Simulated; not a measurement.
TiS:
```
TiS
1.0
    3.29346     0.00000     0.00000
   -1.64673     2.85222     0.00000
    0.00000     0.00000     6.24841
Ti S
2 2
Cartesian
  0.00000   1.90148   1.56210
  1.64673   0.95074   4.68630
  0.00000   0.00000   0.00000
  0.00000   0.00000   3.12420
```

Relaxed with PBEsol. Special points in fractions of this cell's reciprocal vectors: Γ (0.000, 0.000, 0.000); M (0.500, 0.000, 0.000); K (0.333, 0.333, 0.000); A (0.000, 0.000, 0.500); L (0.500, 0.000, 0.500); H (0.333, 0.333, 0.500).

Problem. List the band energies nearest the Fermi level at these points for DFT-PBEsol with PAW potentials.

Solution. In eV from the Fermi level; about four levels below and three above (degenerate sets whole), none deeper than 8.9 eV; points with the same levels are listed once.

```csv
k,below,above
Γ,-0.65 -0.65 -0.38 -0.38,0.71 2.67 2.67
M,-4.81 -3.65 -3.46 -2.63,0.28 0.34 1.01
K,-6.26 -6.26 -3.86 -0.23 -0.23,0.99 1.14 1.14
A,-3.58 -3.58 -3.58 -3.58,0.10 0.10 0.10 0.10 0.10 0.10
L,-4.32 -4.32 -1.14 -1.14,1.17 1.17 1.59 1.59
H,-5.52 -5.52 -0.01 -0.01,0.68 0.68 1.25 1.25
```

Space group P6_3/mmc (anti-NiAs type: Ti on the As sites, in trigonal prisms of S, and S on the Ni sites, the reverse of the usual NiAs arrangement). The workflow started from an entry of the Crystallography Open Database (COD), which files this formula under 2 space groups. Its standing as an ambient phase is unchecked. The PBEsol relaxation kept the symmetry of its start; whether a distortion lowers the energy is not shown. The run is not spin-polarised.

Potentials: the later of the program's two PAW sets.
